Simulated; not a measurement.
K₂GeF₆ in space group P-3m1 (No. 164; K on 2d, Ge on 1a, F on 6i), r²SCAN in a plane-wave PAW code. The conduction-band minimum lies at Γ, with 1 equivalent valley. Second derivatives d²E/dk² of the lowest band at one valley (eV·Å²), along Cartesian directions:

```csv
direction,d²E/dk²
[100],12.20
[010],12.20
[001],10.79
[110],12.20
[101],11.50
[011],11.50
```

### Question
Find the principal effective masses, the density-of-states mass and the conductivity mass.

### Answer
Off-diagonal terms follow from H_xy = H[110] − (H_xx + H_yy)/2, and m*/mₑ = 7.620 eV·Å² over each eigenvalue: 0.62, 0.62, 0.71. One valley's DOS mass (m₁m₂m₃)^(1/3) = 0.65, conductivity mass 3/(Σ 1/mᵢ) = 0.65 mₑ.

### Question
What effective density of states Nc follows at 300 K for parabolic valleys?

### Answer
Nc = 2.509e19 × 1 × (0.65)^(3/2) ≈ 1.3e19 cm⁻³.

The workflow started from a Materials Project entry (that database holds measured and hypothetical structures alike); the Crystallography Open Database files this formula in space group No. 164, but the cells were not matched. Whether it is the stable phase at ambient conditions was not checked. The r²SCAN relaxation kept the symmetry of its start; whether a distortion lowers the energy is not shown. Spin–orbit coupling is left out wherever it is not named.

Potentials: the later of the program's two PAW sets.

Edges and masses are those of Kohn–Sham bands, whose gap is no quasiparticle gap.
